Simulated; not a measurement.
Here is the system:

In$_{2}$Se$_{3}$:
```cif
data_In2Se3
_chemical_formula_sum 'In2 Se3'
_space_group_name_H-M_alt 'P3m1'
_space_group_IT_number 156
_space_group_name_Hall 'P 3 -2"'
_cell_length_a 3.88477
_cell_length_b 3.88477
_cell_length_c 9.07953
_cell_angle_alpha 90.000
_cell_angle_beta 90.000
_cell_angle_gamma 120.000
loop_
_atom_site_label
_atom_site_type_symbol
_atom_site_symmetry_multiplicity
_atom_site_Wyckoff_symbol
_atom_site_fract_x
_atom_site_fract_y
_atom_site_fract_z
_atom_site_occupancy
In1 In 1 a 0.00000 0.00000 0.41643 1
In2 In 1 a 0.00000 0.00000 0.83585 1
Se1 Se 1 c 0.66667 0.33333 0.61534 1
Se2 Se 1 b 0.33333 0.66667 0.26312 1
Se3 Se 1 c 0.66667 0.33333 0.99425 1
```

This is the LDA-relaxed structure.

Task: All from DFT-LDA with PAW potentials, unless another level is named. Give the electronic character.

Result: metallic (no gap).

Task: Next, the formation energy from the elements (no fitted shifts)?

Result: -0.37 eV/atom.

Task: Give the density of states at the Fermi level.

Result: 0.23 states/eV per atom (mean over ±0.08 eV).

The start of the workflow was typed in or built on a structure type; neither database checked (COD, Materials Project) lists it. COD files the formula under space group No. 160, 166, 169, 170. Its standing as an ambient phase is unchecked. Symmetry was held in the LDA relaxation; its stability against distortions is not shown here. The volume moved by -18 % from the start of the relaxation. A crystal of weakly bound layers computed without a dispersion correction: the cell and the soft elastic constants depend strongly on that. The references are the lowest solids computed at this level, not always the standard phases. Scalar-relativistic: spin–orbit coupling is off unless named, which matters more the heavier the elements.

Potentials: the earlier of the program's two PAW sets. The files were generated under PBE; for other functionals the program regenerates the frozen cores, and for LDA and PBEsol the local potential too.
